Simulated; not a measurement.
TiS2 (CdI2 type)

```
TiS2
1.0
    3.40998     0.00000     0.00000
   -1.70499     2.95313     0.00000
    0.00000     0.00000     5.74081
Ti S
1 2
Direct
  0.00000   0.00000   0.00000
  0.33333   0.66667   0.24491
  0.66667   0.33333   0.75509
```

The slice is a (0001) plane (indices of the conventional cell) through the point (0.667, 0.333, 0.755) (fractional), spanned by u = [110] and v = [1 -1 0] in vectors of this cell: u (3.41 Å) and v (5.91 Å, at 90° to u). It covers one period; positions are fractions (u, v).

Method: r2SCAN+rVV10 (plane waves to 500 eV, PAW, scalar-relativistic). k mesh 16×16×8. Near the nuclei the fields are pseudised (PAW); where an atom keeps semicore shells as valence, they peak there. The relaxation of TiS2 began in P3m1 and ended in this group. TiS2 is run without spin polarisation. TiS2 was relaxed with its symmetry unable to fall.

Problem. Sketch the density of the highest valence band (whole band, smooth part) on this plane as a map.

Solution. 
```
v \ u   0.00   0.14   0.29   0.43   0.57   0.71   0.86
-----  -----  -----  -----  -----  -----  -----  -----
0.88   0.092  0.074  0.033  0.012  0.012  0.033  0.074
0.75   0.009  0.009  0.012  0.017  0.017  0.012  0.009
0.62   0.003  0.011  0.044  0.097  0.097  0.044  0.011
0.50   0.011  0.029  0.101  0.056  0.056  0.101  0.029
0.38   0.010  0.020  0.053  0.089  0.089  0.053  0.020
0.25   0.017  0.015  0.010  0.009  0.009  0.010  0.015
0.12   0.106  0.072  0.023  0.005  0.005  0.023  0.072
0.00   0.004  0.116  0.058  0.015  0.015  0.058  0.116
```

Values: density of the highest valence band (whole band, smooth part) in e/Å³.
